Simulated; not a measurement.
What does the program print for the nuclei with this input?

The cell is a structure deposited in the COD, ions relaxed with PBE at fixed cell.

```yaml
crystal:
  lattice:
    - [0.0, 5.21025, 5.21025]
    - [5.21025, 0.0, 5.21025]
    - [5.21025, 5.21025, 0.0]
  atoms:
    - { symbol: Ca, position: [0.125, 0.125, 0.125] }
    - { symbol: Ca, position: [0.625, 0.125, 0.125] }
    - { symbol: Ca, position: [0.125, 0.125, 0.625] }
    - { symbol: Ca, position: [0.125, 0.625, 0.125] }
    - { symbol: Nb, position: [0.625, 0.625, 0.625] }
    - { symbol: Nb, position: [0.125, 0.625, 0.625] }
    - { symbol: Nb, position: [0.625, 0.625, 0.125] }
    - { symbol: Nb, position: [0.625, 0.125, 0.625] }
    - { symbol: O, position: [0.7057383467, 0.2942616533, 0.2942616533] }
    - { symbol: O, position: [0.5442616533, 0.9557383467, 0.5442616533] }
    - { symbol: O, position: [0.2942616533, 0.7057383467, 0.7057383467] }
    - { symbol: O, position: [0.9557383467, 0.5442616533, 0.9557383467] }
    - { symbol: O, position: [0.2942616533, 0.7057383467, 0.2942616533] }
    - { symbol: O, position: [0.5442616533, 0.5442616533, 0.9557383467] }
    - { symbol: O, position: [0.7057383467, 0.2942616533, 0.7057383467] }
    - { symbol: O, position: [0.9557383467, 0.9557383467, 0.5442616533] }
    - { symbol: O, position: [0.5442616533, 0.9557383467, 0.9557383467] }
    - { symbol: O, position: [0.2942616533, 0.2942616533, 0.7057383467] }
    - { symbol: O, position: [0.9557383467, 0.5442616533, 0.5442616533] }
    - { symbol: O, position: [0.7057383467, 0.7057383467, 0.2942616533] }
    - { symbol: F, position: [0.0, 0.0, 0.0] }
    - { symbol: F, position: [0.25, 0.25, 0.25] }
kpoints:
  mp_grid: { grid: [6, 6, 6] }
scf:
  occupations: { method: fermi_dirac, width: 0.05 }
hamiltonian:
  xc: r2scan
  pseudopotentials: { kind: paw }
output:
  forces: true
  stress: true
  populations: true
  efg:
    quadrupole_moments_barn: { Ca: -0.0408, Nb: -0.32, O: -0.02558 }
    contact_densities: true
```

```sh
dft run input.yaml --threads 2 --pin off --max-ram 5120MiB --backend cpu --events-out ev --progress --plain --runs-dir out
```

Of the output, the block on the nuclei alone is shown; the set-up, the SCF iterations, energies, forces and stress are cut. One atom of each set with nearly equal values is shown.

```
--- PAW observables at the nuclei: V_zz in 10²¹ V/m², potentials from the cell's mean, atoms counted from 1 ---
  atom   1  Ca V_zz =    -0.923143   η = 0.0000   by run symmetry: allowed   C_q = +0.9107 MHz
            electrostatic potential = -2216.306394 V   contact ρ = 41202.988336 e/Å³
  atom   5  Nb V_zz =    +8.287989   η = 0.0000   by run symmetry: allowed   C_q = -64.1289 MHz
            electrostatic potential = -6133.190950 V   contact ρ = 540536.697812 e/Å³
  atom   9  O  V_zz =    -0.664790   η = 0.2464   by run symmetry: allowed   C_q = +0.4112 MHz
            electrostatic potential = -625.091302 V   contact ρ = 2152.058989 e/Å³
  atom  21  F  V_zz =    +0.000000   η = 0.0000   by run symmetry: forbidden
            electrostatic potential = -740.032032 V   contact ρ = 3119.420815 e/Å³
```

Hardware: 2 threads of Intel Xeon Processor @ 2.50GHz (Skylake/Cascade Lake) (x86_64; 62 cores open to the job, memory cap 5.0 GiB, no GPU), a shared host with a load of 0.7 a core. Wall time 1.7 min, CPU time 3.2 min, peak memory 1.6 GiB.

With no gap above 0.1 eV, as in a metal, the gradients can converge slowly in k. Without spin–orbit coupling (the program notes it for Nb) the gradients can shift by some per cent, and by up to a factor of two, as the program warns. Semilocal functionals can leave a metal where correlation in the d or f shell opens a gap in the real compound, and that would change the values at and beside Nb. The database positions were far from equilibrium, so the relaxed structure may not be the compound's real one.
